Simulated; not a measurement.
An input:

Input:
```yaml
crystal:
  lattice:
    - [0.0, 1.7592690335, 1.7592690335]
    - [1.7592690335, 0.0, 1.7592690335]
    - [1.7592690335, 1.7592690335, 0.0]
  atoms:
    - { symbol: Ni, position: [0.0, 0.0, 0.0], spin: 0.67 }
kpoints:
  mp_grid: { grid: [20, 20, 20] }
  band_path:
    path:
      - [[0.0, 0.0, 0.0], [0.5, 0.0, 0.5], [0.625, 0.25, 0.625]]  # Γ-X-U
      - [[0.375, 0.375, 0.75], [0.0, 0.0, 0.0], [0.5, 0.5, 0.5], [0.5, 0.25, 0.75], [0.5, 0.0, 0.5]]  # K-Γ-L-W-X
    npoints: 18
basis: { xc_grid: 2 }
hamiltonian:
  xc: pbe
  pseudopotentials: { kind: paw }
magnetization: { spin_polarized: true }
scf:
  n_extra_bands: 9
  convergence: { dr2_threshold: 0.0000000001 }
  occupations: { method: gaussian, width: 0.1 }
checkpoint: { write: metal.run }
output:
  forces: true
  stress: true
  eigenvalues: true
  cutoff_correction: 700 eV
  dos:
    e_range: [-15.0, 12.0]
    de: 0.05
    nscf_kmesh: { grid: [30, 30, 30] }
    projected: { site_lists: { cell: [Ni] } }
```

Q: How many symmetry operations and irreducible k-points will the run report?

A: 48 operations, 256 of 8000 k-points.

Q: With a cutoff of 420 eV, how many plane waves at Γ?

A: 181.

It took very roughly 23 core-seconds on shared server cores.

Space group Fm-3m (fcc (Cu type)). The PBE relaxation kept the symmetry of its start. The final state is ferromagnetic, chosen from 3 collinear starts compared on coarse meshes (ties went to the first, and starts can fall back to one state), not a proven ground state. Textbook magnetic order: ferromagnetic.

Potentials: the later of the program's two PAW sets.

The program is a plane-wave DFT code.
